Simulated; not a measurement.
GdN:
```
CELL_PARAMETERS angstrom
      0.00000     2.46134     2.46134
      2.46134     0.00000     2.46134
      2.46134     2.46134     0.00000
ATOMIC_POSITIONS crystal
  N  0.00000 0.00000 0.00000
  Gd 0.50000 0.50000 0.50000
```
Starting moments (μB, in the order of the atoms N Gd): -0.1 7.1.

Relaxed with PBEsol in a plane-wave PAW code. Indices refer to the conventional cell of Fm-3m, a = b = c = 4.9227 Å, α = β = γ = 90.00°.

Problem. Simulate the powder diffraction pattern (Ag Kα, λ = 0.560885 Å; lines above 1 %) up to 2θ = 30°.

Solution. Simulated powder pattern, Ag Kα, λ = 0.560885 Å (kinematic, ideal powder, no thermal factors, no anomalous dispersion; the 30 strongest lines at most, above 1 %, up to 2θ = 30°):

```
2θ (°)  d (Å)  I/Imax (%)    hkl
------  -----  ----------  -----
11.33   2.842         100  (111)
13.08   2.461          75  (200)
18.55   1.740          57  (220)
21.78   1.484          54  (311)
22.76   1.421          20  (222)
26.34   1.231         9.7  (400)
28.76   1.129          23  (331)
29.52   1.101          27  (420)
```

The PBEsol relaxation kept the symmetry of its start. The final state is ferromagnetic, chosen from 3 collinear starts compared on coarse meshes (ties went to the first, and starts can fall back to one state), not a proven ground state. The 4f shell is in the valence, and the state reached may lie above the lowest one. No Hubbard U is applied. Scalar-relativistic: spin–orbit coupling is off unless named, which matters more the heavier the elements.

Potentials: the later of the program's two PAW sets.
